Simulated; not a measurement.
Consider the following.

LiCl:
```
LiCl
1.0
    0.00000     2.57497     2.57497
    2.57497     0.00000     2.57497
    2.57497     2.57497     0.00000
Li Cl
1 1
Direct
  0.00000   0.00000   0.00000
  0.50000   0.50000   0.50000
```

This is the PBE-relaxed structure.

Task: All from PBE in a plane-wave PAW code, unless another level is named. Estimate the electronic dielectric constant ε∞ (DFPT).

Result: 2.94.

Task: And the Bader charges?

Result: Li +0.90, Cl -0.90 e.

Task: Give the Born charges (a third of the trace).

Result: Li +1.19, Cl -1.19 e.

Space group Fm-3m (rock salt). The cell was relaxed with PBE under the symmetry of its start; phonons on a q-mesh show no instability.

Potentials: the later of the program's two PAW sets.
